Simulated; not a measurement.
# What settings do to one calculation: a N vacancy at the face of a (110) slab of zincblende BN, 8.9 Å thick as cut, bare faces

unnamed code (PAW, plane waves), atoms fixed. The base input:

```yaml
crystal:
  lattice:
    - [5.408693, -5.408693, 0.000000]
    - [0.000000, 0.000000, 7.211591]
    - [-15.502530, -15.502530, 0.000000]
  atoms:
    - { symbol: B, position: [0.323706, 0.000233, 0.643228] }
    - { symbol: B, position: [0.333993, 0.502073, 0.644639] }
    - { symbol: B, position: [0.002441, 0.984264, 0.530314] }
    - { symbol: B, position: [0.993312, 0.497587, 0.532833] }
    - { symbol: B, position: [0.672285, 0.989233, 0.524910] }
    - { symbol: B, position: [0.667132, 0.497532, 0.530896] }
    - { symbol: B, position: [0.331193, 0.004529, 0.415002] }
    - { symbol: B, position: [0.336481, 0.499733, 0.412684] }
    - { symbol: B, position: [0.007775, 0.999164, 0.299242] }
    - { symbol: B, position: [0.998446, 0.501843, 0.292596] }
    - { symbol: B, position: [0.659099, 0.000932, 0.298426] }
    - { symbol: B, position: [0.662368, 0.499968, 0.296217] }
    - { symbol: B, position: [0.997962, 0.001128, 0.646397] }
    - { symbol: B, position: [0.000087, 0.509575, 0.647068] }
    - { symbol: B, position: [0.672855, 0.003810, 0.645129] }
    - { symbol: B, position: [0.674175, 0.501146, 0.641982], spin: 0.333 }
    - { symbol: B, position: [0.335879, 0.996440, 0.528588] }
    - { symbol: B, position: [0.340767, 0.503038, 0.528449] }
    - { symbol: B, position: [0.012439, 0.996615, 0.414992] }
    - { symbol: B, position: [0.005281, 0.509036, 0.414088] }
    - { symbol: B, position: [0.673908, 0.999461, 0.413329] }
    - { symbol: B, position: [0.671103, 0.500644, 0.409275] }
    - { symbol: B, position: [0.331318, 0.997315, 0.295639] }
    - { symbol: B, position: [0.333506, 0.500894, 0.295014] }
    - { symbol: B, position: [0.166871, 0.249950, 0.703908] }
    - { symbol: B, position: [0.175998, 0.755528, 0.706147] }
    - { symbol: B, position: [0.832439, 0.253525, 0.707608] }
    - { symbol: B, position: [0.830771, 0.751264, 0.701628], spin: 0.333 }
    - { symbol: B, position: [0.505802, 0.240716, 0.585246] }
    - { symbol: B, position: [0.496438, 0.755853, 0.589840] }
    - { symbol: B, position: [0.161120, 0.242888, 0.473419] }
    - { symbol: B, position: [0.177454, 0.746282, 0.472064] }
    - { symbol: B, position: [0.829032, 0.246585, 0.470555] }
    - { symbol: B, position: [0.847011, 0.750324, 0.470840] }
    - { symbol: B, position: [0.495466, 0.248955, 0.352239] }
    - { symbol: B, position: [0.507353, 0.747972, 0.354919] }
    - { symbol: B, position: [0.503802, 0.253176, 0.701371] }
    - { symbol: B, position: [0.493355, 0.756172, 0.703449], spin: 0.333 }
    - { symbol: B, position: [0.169759, 0.256262, 0.589898] }
    - { symbol: B, position: [0.163560, 0.753478, 0.589954] }
    - { symbol: B, position: [0.833209, 0.244532, 0.585766] }
    - { symbol: B, position: [0.830337, 0.755632, 0.589040] }
    - { symbol: B, position: [0.506380, 0.250417, 0.470173] }
    - { symbol: B, position: [0.512212, 0.753194, 0.466797] }
    - { symbol: B, position: [0.179165, 0.256408, 0.356208] }
    - { symbol: B, position: [0.157746, 0.752411, 0.350648] }
    - { symbol: B, position: [0.830149, 0.261090, 0.354047] }
    - { symbol: B, position: [0.823931, 0.756277, 0.350875] }
    - { symbol: N, position: [0.001167, 0.130663, 0.701417] }
    - { symbol: N, position: [0.002446, 0.629357, 0.705516] }
    - { symbol: N, position: [0.668283, 0.128633, 0.706098] }
    - { symbol: N, position: [0.327609, 0.122375, 0.584670] }
    - { symbol: N, position: [0.335922, 0.620050, 0.587297] }
    - { symbol: N, position: [0.995032, 0.122994, 0.467044] }
    - { symbol: N, position: [0.992737, 0.630316, 0.470442] }
    - { symbol: N, position: [0.675267, 0.126110, 0.469722] }
    - { symbol: N, position: [0.668970, 0.624471, 0.472416] }
    - { symbol: N, position: [0.329429, 0.133077, 0.353658] }
    - { symbol: N, position: [0.327746, 0.627212, 0.355897] }
    - { symbol: N, position: [0.328667, 0.123077, 0.705175] }
    - { symbol: N, position: [0.331126, 0.623857, 0.706985] }
    - { symbol: N, position: [0.004365, 0.125199, 0.589821] }
    - { symbol: N, position: [0.001623, 0.623522, 0.584502] }
    - { symbol: N, position: [0.666995, 0.121450, 0.590384] }
    - { symbol: N, position: [0.676266, 0.625765, 0.589361] }
    - { symbol: N, position: [0.330679, 0.114102, 0.470599] }
    - { symbol: N, position: [0.334709, 0.614860, 0.469184] }
    - { symbol: N, position: [0.005656, 0.115296, 0.351639] }
    - { symbol: N, position: [0.998526, 0.622587, 0.357182] }
    - { symbol: N, position: [0.662897, 0.117301, 0.356003] }
    - { symbol: N, position: [0.664026, 0.635611, 0.354440] }
    - { symbol: N, position: [0.164164, 0.372156, 0.646425] }
    - { symbol: N, position: [0.168772, 0.878671, 0.647895] }
    - { symbol: N, position: [0.840264, 0.375453, 0.644581] }
    - { symbol: N, position: [0.829447, 0.881383, 0.644475] }
    - { symbol: N, position: [0.502205, 0.371383, 0.530773] }
    - { symbol: N, position: [0.502411, 0.876411, 0.528142] }
    - { symbol: N, position: [0.174668, 0.374578, 0.415156] }
    - { symbol: N, position: [0.158767, 0.873064, 0.411164] }
    - { symbol: N, position: [0.840797, 0.379673, 0.414672] }
    - { symbol: N, position: [0.830465, 0.871401, 0.411686] }
    - { symbol: N, position: [0.498919, 0.372123, 0.296311] }
    - { symbol: N, position: [0.500474, 0.872890, 0.294311] }
    - { symbol: N, position: [0.491505, 0.374593, 0.646100] }
    - { symbol: N, position: [0.501629, 0.870944, 0.646065] }
    - { symbol: N, position: [0.160223, 0.376892, 0.529817] }
    - { symbol: N, position: [0.153574, 0.879620, 0.528760] }
    - { symbol: N, position: [0.826669, 0.382163, 0.528213] }
    - { symbol: N, position: [0.838326, 0.870337, 0.530110] }
    - { symbol: N, position: [0.493125, 0.370959, 0.409265] }
    - { symbol: N, position: [0.501045, 0.877293, 0.413563] }
    - { symbol: N, position: [0.164887, 0.386238, 0.300400] }
    - { symbol: N, position: [0.171161, 0.877720, 0.298663] }
    - { symbol: N, position: [0.839695, 0.384842, 0.298548] }
    - { symbol: N, position: [0.834714, 0.863912, 0.292966] }
kpoints:
  mp_grid: { grid: [1, 1, 1] }
hamiltonian:
  xc: pbesol
magnetization:
  spin_polarized: true
scf:
  occupations: { method: fermi_dirac, width: 0.01 }
output:
  forces: true
  eigenvalues: true
  stress: true
  populations: true
  eigenstates: { kpoints: [[0, 0, 0]], e_range: [-6.0, 6.0], localisation: true }
```

Command:

```sh
dft run in.yaml --threads 2 --pin off --max-ram 19000MiB --runs-dir r --events-out ev --progress --plain --backend cuda --devices 0, --max-vram 18GiB
```

It converged in 16 iterations and 11 s of wall time on one NVIDIA H100 with 2 processor threads, on a host shared with other runs; peak host memory 1.5 GiB; largest force component 6.05 eV/Å, pressure -3.16 GPa. The cutoff was the default, 420 eV. The base isn't a converged reference: it has few k points, and its atoms are unrelaxed. Each run below changes the keys shown and caps the iterations.

```
run                                                                  changed     ending  iterations  free energy less the base (meV per atom)  rms change of forces (eV/Å)  change of pressure (GPa)  wall time (s, shared host)
  1                         xc revpbe, occupations tetrahedron, max_iter 100  converged          17                                other zero                        0.152                      4.61                     6.1 GPU
  2                                              max_iter 90, total_charge 6  converged          55                                other zero                        0.912                      1.87                      16 GPU
  3                                             mixing beta 0.2, max_iter 60  converged          17                                       0.0                        0.000                      0.00                     5.1 GPU
  4                max_iter 80, k points a 2×2×2 mesh shifted by half a step  converged          17                                     -24.4                        0.181                     -0.21                      16 GPU
  5  n_extra_bands 1, ecutwfc 180 eV, mixing algorithm anderson, max_iter 80  converged          19                                    3218.6                        1.049                     15.70                     8.4 GPU
  6                     width 2.0 eV, mixing algorithm anderson, max_iter 70  converged          14                                    -792.8                        2.127                     11.44                     9.6 GPU
```

«Other zero»: another functional, charge or dispersion term moves the zero of energy, so the difference says nothing of accuracy.

Q: Which changes leave the result alone, and which of the same physical model moves the forces most?

A: The forces move by under 0.002 eV/Å in run 3. Run 6 (width 2.0 eV, mixing algorithm anderson, max_iter 70) moves them most among the runs with the same functional, charge and dispersion term, by 2.127 eV/Å.
